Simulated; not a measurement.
ZrRu (CsCl type)

```xyz
4
Lattice="6.4167 0.0000 0.0000 3.2084 3.2084 0.0000 3.2084 0.0000 3.2084" Properties=species:S:1:pos:R:3 pbc="T T T"
Zr     8.0209     1.6042     1.6042
Zr     4.8125     1.6042     1.6042
Ru     0.0000     0.0000     0.0000
Ru     3.2084     0.0000     0.0000
```

The atoms are displaced by Q × the pattern below (from a DFPT mode at R = (0.5, 0.5, 0.5), largest move 1; Q in Å), at fixed cell. It is one choice among 3 degenerate patterns. (q is in reciprocal vectors of the primitive cell; the cell shown is doubled to hold the pattern.)

```
atom      x      y       z
----  -----  -----  ------
Zr1   0.000  0.000  -1.000
Zr2   0.000  0.000   1.000
```

Atoms not listed stay in place.

These are LDA (plane waves to 420 eV, PAW, scalar-relativistic) values and carry that method's errors. k mesh 14×14×14 (Γ-centred), Fermi-Dirac smearing 0.05 eV. The energy includes the smearing's −TS. Compression counts positive. With partly filled bands, energies and forces of such displacements shift with the k mesh and the smearing. ZrRu is run without spin polarisation. ZrRu was relaxed with its symmetry unable to fall. ΔE is measured from the undisplaced structure.

```json
[
 {"Q (Å)": "-0.280", "ΔE (eV/cell)": "(withheld)", "P (GPa)": "7.0", "−dE/dQ from forces (eV/Å)": "10.632"},
 {"Q (Å)": "-0.233", "ΔE (eV/cell)": "0.948", "P (GPa)": "4.9", "−dE/dQ from forces (eV/Å)": "8.599"},
 {"Q (Å)": "-0.187", "ΔE (eV/cell)": "(withheld)", "P (GPa)": "3.2", "−dE/dQ from forces (eV/Å)": "6.639"},
 {"Q (Å)": "-0.140", "ΔE (eV/cell)": "(withheld)", "P (GPa)": "1.8", "−dE/dQ from forces (eV/Å)": "4.802"},
 {"Q (Å)": "-0.093", "ΔE (eV/cell)": "(withheld)", "P (GPa)": "0.8", "−dE/dQ from forces (eV/Å)": "3.104"},
 {"Q (Å)": "-0.047", "ΔE (eV/cell)": "0.035", "P (GPa)": "0.2", "−dE/dQ from forces (eV/Å)": "1.522"},
 {"Q (Å)": "0.000", "ΔE (eV/cell)": "0.000", "P (GPa)": "0.0", "−dE/dQ from forces (eV/Å)": "0.000"},
 {"Q (Å)": "0.047", "ΔE (eV/cell)": "0.035", "P (GPa)": "0.2", "−dE/dQ from forces (eV/Å)": "-1.522"},
 {"Q (Å)": "0.093", "ΔE (eV/cell)": "(withheld)", "P (GPa)": "0.8", "−dE/dQ from forces (eV/Å)": "-3.104"},
 {"Q (Å)": "0.140", "ΔE (eV/cell)": "(withheld)", "P (GPa)": "1.8", "−dE/dQ from forces (eV/Å)": "-4.802"},
 {"Q (Å)": "0.187", "ΔE (eV/cell)": "(withheld)", "P (GPa)": "3.2", "−dE/dQ from forces (eV/Å)": "-6.639"},
 {"Q (Å)": "0.233", "ΔE (eV/cell)": "0.948", "P (GPa)": "4.9", "−dE/dQ from forces (eV/Å)": "-8.599"},
 {"Q (Å)": "0.280", "ΔE (eV/cell)": "(withheld)", "P (GPa)": "7.0", "−dE/dQ from forces (eV/Å)": "-10.632"}
]
```

Task: Fill in the missing entries.

Result: 
- -0.280, ΔE (eV/cell): 1.397
- -0.187, ΔE (eV/cell): 0.593
- -0.140, ΔE (eV/cell): 0.327
- -0.093, ΔE (eV/cell): 0.143
- 0.093, ΔE (eV/cell): 0.143
- 0.140, ΔE (eV/cell): 0.327
- 0.187, ΔE (eV/cell): 0.593
- 0.280, ΔE (eV/cell): 1.397

(For displaced atoms, the force is minus the slope of the energy, and its curvature is a force constant, which sets phonon frequencies.)
